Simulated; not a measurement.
SiCO4 (I-4), relaxed and computed with several functionals (plane waves, PAW).

```tsv
functional	a (Å)	c (Å)	V (Å³/atom)	gap (eV)	ΔH_f (eV/atom)	B₀ by P(V) fit (GPa)	electron conductivity mass (mₑ)
r²SCAN	4.356	6.551	10.36	7.90	-1.92	70.5	0.54
PBE	4.427	6.601	10.78	6.89	-1.78	65.3	0.56
PBEsol	4.378	6.549	10.46	6.96	-1.87	63.7	0.56
```

Typed or built starts, not in the databases checked: SiCO4, I-4 (Si on 2a, C on 2c, O on 8g). All cells were relaxed under the symmetry of their starts (and spin orders); stability against distortions was not tested throughout.

Potentials: the earlier of the program's two PAW sets. The files were generated under PBE; for other functionals the program regenerates the frozen cores, and for LDA and PBEsol the local potential too.

The program is a plane-wave DFT code.

Formation energies count from the lowest solids of the elements computed at the same level, not from gases.
